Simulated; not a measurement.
A starting guess for HfRh₃:

```xyz
4
Lattice="-1.9516 1.9516 4.3471 1.9516 -1.9516 4.3471 1.9516 1.9516 -4.3471" Properties=species:S:1:pos:R:3 pbc="T T T"
Rh     0.0000     0.0000     4.3471
Rh     0.0000     1.9516     2.1736
Rh     1.9516     0.0000     2.1736
Hf     0.0000     0.0000     0.0000
```

What pressure does the unnamed program at the r²SCAN level (PAW) find here?

-15.3 GPa.

Cell and atoms are relaxed under the start's symmetry. What changes?

The volume shrinks by 8.5 % and the energy changes by -151 meV/atom; space group I4/mmm. Structure at the end of this first relaxation, on a 12×12×12 k-mesh:
```xyz
4
Lattice="-1.9775 1.9775 3.8754 1.9775 -1.9775 3.8754 1.9775 1.9775 -3.8754" Properties=species:S:1:pos:R:3 pbc="T T T"
Rh     0.0000     0.0000     3.8754
Rh     0.0000     1.9775     1.9377
Rh     1.9775     0.0000     1.9377
Hf     0.0000     0.0000     0.0000
```

A made-up cell: these elements were put on the sites of a structure type; neither database checked (COD, Materials Project) lists it. COD files the formula under space group No. 221. Whether it is the stable phase at ambient conditions was not checked. The cell was relaxed with r²SCAN under the symmetry of its start; its stability against distortions is not shown here. The run is not spin-polarised. Spin–orbit coupling is left out wherever it is not named.

Potentials: the earlier of the program's two PAW sets. The files were generated under PBE; for other functionals the program regenerates the frozen cores, and for LDA and PBEsol the local potential too.
